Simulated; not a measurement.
A starting guess for Si6BAs:

```yaml
crystal:
  lattice:
    - [-2.71550, 2.71550, 5.43100]
    - [2.71550, -2.71550, 5.43100]
    - [2.71550, 2.71550, -5.43100]
  atoms:
    - { symbol: B, position: [0.00000, 0.00000, 0.00000] }
    - { symbol: Si, position: [0.37500, 0.37500, 0.50000] }
    - { symbol: Si, position: [0.75000, 0.25000, 0.50000] }
    - { symbol: Si, position: [0.12500, 0.62500, 0.00000] }
    - { symbol: Si, position: [0.25000, 0.75000, 0.50000] }
    - { symbol: Si, position: [0.62500, 0.12500, 0.00000] }
    - { symbol: As, position: [0.50000, 0.50000, 0.00000] }
    - { symbol: Si, position: [0.87500, 0.87500, 0.50000] }
```

Task: What pressure and largest force component does plane-wave PAW PBE find here?

Result: -3.7 GPa and 1.56 eV/Å.

Task: Cell and atoms are relaxed under the start's symmetry. What changes?

Result: The volume shrinks by 7.8 % and the energy changes by -197 meV/atom; space group I-42m. Structure at the end of this first relaxation, on a coarse k-mesh:
```yaml
crystal:
  lattice:
    - [-2.64522, 2.64522, 5.27897]
    - [2.64522, -2.64522, 5.27897]
    - [2.64522, 2.64522, -5.27897]
  atoms:
    - { symbol: B, position: [0.00000, 0.00000, 0.00000] }
    - { symbol: Si, position: [0.33489, 0.33489, 0.43381] }
    - { symbol: Si, position: [0.75000, 0.25000, 0.50000] }
    - { symbol: Si, position: [0.09892, 0.66511, 0.00000] }
    - { symbol: Si, position: [0.25000, 0.75000, 0.50000] }
    - { symbol: Si, position: [0.66511, 0.09892, 0.00000] }
    - { symbol: As, position: [0.50000, 0.50000, 0.00000] }
    - { symbol: Si, position: [0.90108, 0.90108, 0.56619] }
```

The start of the workflow was typed in or built on a structure type; neither database checked (COD, Materials Project) lists it. Whether it is the stable phase at ambient conditions was not checked. Symmetry was held in the PBE relaxation; whether a distortion lowers the energy is not shown.

Potentials: the earlier of the program's two PAW sets.
